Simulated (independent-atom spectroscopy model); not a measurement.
## X-ray reflectivity of Ni / La / Cr / SiO₂

Simulated: specular X-ray reflectivity by Parratt recursion with Névot-Croce roughness and Henke factors; no beam divergence or background; θ is the grazing angle of incidence, not 2θ. Photon energy 8047.8 eV; layers from the top.

| layer | density (g/cm³) | thickness (nm) | roughness of its top (nm) |
| --- | --- | --- | --- |
| Ni | 7.64 | 1.96 | 0.13 |
| La | 5.97 | 15 | 0.65 |
| Cr | 6.8 | 27.4 | 0.58 |
| SiO₂ | 2.2 | substrate | 0.78 |

(θ (°), log₁₀ R): (0.070, -0.01), (0.090, -0.02), (0.110, -0.02), (0.130, -0.03), (0.150, -0.04), (0.170, -0.04), (0.190, -0.05), (0.210, -0.06), (0.230, -0.08), (0.250, -0.10), (0.270, -0.13), (0.290, -0.17), (0.310, -0.26), (0.330, -0.45), (0.350, -0.82), (0.370, -0.76), (0.390, -0.80), (0.410, -0.89), (0.430, -0.96), (0.450, -1.33), (0.470, -1.49), (0.490, -1.41), (0.510, -1.65), (0.530, -1.78), (0.550, -1.51), (0.570, -1.47), (0.590, -1.69), (0.610, -1.86), (0.630, -1.74), (0.650, -1.74), (0.670, -1.99), (0.690, -2.37), (0.710, -2.22), (0.730, -2.07), (0.750, -2.17), (0.770, -2.41), (0.790, -2.32), (0.810, -2.13), (0.830, -2.13), (0.850, -2.33), (0.870, -2.56), (0.890, -2.50), (0.910, -2.42), (0.930, -2.54), (0.950, -2.85), (0.970, -2.93), (0.990, -2.69), (1.010, -2.61), (1.030, -2.73), (1.050, -2.90), (1.070, -2.84), (1.090, -2.71), (1.110, -2.73), (1.130, -2.92), (1.150, -3.16), (1.170, -3.14), (1.190, -3.04), (1.210, -3.10), (1.230, -3.31), (1.250, -3.39)

The reflectivity stays below one half from 0.33° on. Away from its ends the grid shows 10 minima deeper than 0.02 in log₁₀ R, and log₁₀ R is -3.4 at 1.25°.
